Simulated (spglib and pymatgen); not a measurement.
This cell was written in a non-standard basis with a shifted origin.

```yaml
crystal:
  lattice:
    - [3.18321, 0.00000, 0.00000]
    - [1.59161, 2.75674, 0.00000]
    - [1.59161, 2.75674, 23.66876]
  atoms:
    - { symbol: S, position: [0.06318, 0.09142, 0.17438] }
    - { symbol: S, position: [0.72985, 0.61521, 0.31726] }
    - { symbol: S, position: [0.06318, 0.22316, 0.04264] }
    - { symbol: S, position: [0.72985, 0.48347, 0.44900] }
    - { symbol: W, position: [0.06318, 0.88266, 0.38314] }
    - { symbol: W, position: [0.72985, 0.82397, 0.10850] }
```

Q: What is the symmetry of this crystal? Give space group, standard cell and sites.

A: Trigonal, point group -3m, Pearson symbol hP6; the primitive cell holds 6 atoms. Sites, in one of the equivalent choices of origin:

Space group P-3m1 (No. 164); a = 3.1832 Å, b = 3.1832 Å, c = 23.6688 Å, α = 90.00°, β = 90.00°, γ = 120.00°

| atom | site | symmetry | x | y | z |
|---|---|---|---|---|---|
| W | 2d | 3m. | 0.6667 | 0.3333 | 0.3627 |
| S | 2d | 3m. | 0.3333 | 0.6667 | 0.2968 |
| S | 2d | 3m. | 0.3333 | 0.6667 | 0.4286 |

The structure is the DFT-relaxed one (GGA, GGA+U or r2SCAN) of Materials Project entry mp-1023925. By spglib and pymatgen, symprec 0.01 Å.
